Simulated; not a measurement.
The pitch of a micro-beam scales with √(E/ρ), and the ratio of shear to bulk modulus hints at brittleness.

The yardstick is TiN. A doubly clamped beam 10 μm long and 200 nm thick, first flexural mode, no residual stress.

Where the numbers come from: K, G: r²SCAN, elastic tensor, Hill average; density, volume per atom: r²SCAN, relaxed cell.

Runs started from generated or typed cells of the structure named: TiN; ZrN; WC. Whether these are the forms stable at ambient conditions was not checked: Sc3InB (anti-perovskite). 6H-SiC is the known hexagonal polytype found as moissanite. Magnetic states: MnSi ferromagnetic, the lowest of the collinear orders tried. Functionals of the SCAN family are commonly reported to give itinerant 3d magnets too large moments and volumes. Run without spin polarisation: Cr2AlC. Spin–orbit coupling is left out unless named.

| crystal | K (GPa) | G (GPa) | density (g/cm³) | V (Å³/atom) |
|---|---|---|---|---|
| Sc3InB (anti-perovskite) | 82.3 | 60.9 | 4.22 | 20.52 |
| MnSi (P2₁3) | 179 | 105 | 5.83 | 11.82 |
| 6H-SiC | 228 | 203 | 3.22 | 10.33 |
| HfB2 (P6/mmm) | 256 | 253 | 11.21 | 9.88 |
| TiN (rock salt), reference | 296 | 202 | 5.42 | 9.48 |
| ZrN (rock salt) | 263 | 159 | 7.25 | 12.06 |
| Cr2AlC (P6₃/mmc) | 204 | 148 | 5.45 | 10.89 |
| LiTaO3 (R3c) | 134 | 92.9 | 7.45 | 10.51 |
| WC (P-6m2) | 403 | 298 | 15.61 | 10.41 |
| LiNbO3 | 117 | 66.9 | 4.64 | 10.58 |

Model: Pugh ratio k = G/K (over about 0.57 points to brittle, under it to ductile behaviour); E = 9KG/(3K + G); bar speed = √(E/ρ); f = 1.028 √(E/ρ) t/L², in MHz for km/s, nm and μm.

### Question
Work out G/K, E, bar speed and beam frequency for 6H-SiC.

### Answer

- k = 203/228 = 0.89
- E = 9 × 228 × 203/(3 × 228 + 203) = 470 GPa
- bar speed: √(470/3.22) = 12.08 km/s
- f = 1.028 × 12.08 × 200/10² = 24.8 MHz

### Question
Put the candidates in order of beam frequency, highest first.

### Answer
The same steps for every row:

```
crystal                     k = G/K  E (GPa)  bar speed (km/s)  beam frequency (MHz)
--------------------------  -------  -------  ----------------  --------------------
Sc3InB (anti-perovskite)       0.74    146.6              5.89                  12.1
MnSi (P2₁3)                    0.59    263.5              6.72                  13.8
6H-SiC                         0.89      470             12.08                  24.8
HfB2 (P6/mmm)                  0.99    570.9              7.14                  14.7
TiN (rock salt), reference     0.68    493.7              9.54                  19.6
ZrN (rock salt)                0.60    397.0              7.40                  15.2
Cr2AlC (P6₃/mmc)               0.73    357.5              8.10                  16.7
LiTaO3 (R3c)                   0.69    226.4              5.51                  11.3
WC (P-6m2)                     0.74    717.2              6.78                  13.9
LiNbO3                         0.57    168.6              6.03                  12.4
```

In order of beam frequency, highest first: 6H-SiC (24.8 ± 0.51), TiN (19.6 ± 0.42), Cr2AlC (16.7 ± 0.35), ZrN (15.2 ± 0.33), HfB2 (14.7 ± 0.30), WC (13.9 ± 0.30) ≈ MnSi (13.8 ± 0.30), LiNbO3 (12.4 ± 0.27) ≈ Sc3InB (anti-perovskite) (12.1 ± 0.26), LiTaO3 (11.3 ± 0.24). The ± follows from allowances picked for this note (K 5 %, G 5 %, density 1 %), carried to first order and added in quadrature; ≈ joins neighbours closer than their two ± added in quadrature. On this figure 1 of 9 candidates do clearly better than the reference.

### Question
How does K vary with volume per atom across these crystals?

### Answer
The usual expectation is that K falls with volume per atom (bulk modulus is bond energy per volume, so short bonds count steeply). These rows show that weakly (rank correlation −0.55 over 10 rows); without ZrN it is −0.77.

Polycrystal averages of solids that hold B, C, N, O or Si, with a universal anisotropy index under 0.8. Film stress and anchors shift real frequencies, and Pugh's ratio is a rule of thumb. Where several phases of a formula are at hand, those over 0.1 eV/atom above the lowest were not drawn (by r²SCAN where it compared them, else by the largest value; a layered or molecular lowest phase counts only with a dispersion term); other phases could lie lower still. The rows are a sample and no shortlist: familiar crystals first, some related and some not, whatever their agreement with measurement; tables with many equal figures were not kept. Limits of the draw: G over 60 GPa and over half of K, three elements at most and B, C, N, O or Si among them, no carbonates, anisotropy index under 0.8; for moduli and speeds, an anisotropy index under 2.5, no layered crystals; no unfamiliar magnets, and cubic perovskites only if shown or known to be stable. As a rule kept out of such tables: 4f compounds, open-shell compounds run without a Hubbard term, cells found unstable in the tests at hand, cells close to a higher symmetry, and runs set to a pressure or over 12 % in volume from the crystal's fullest run.
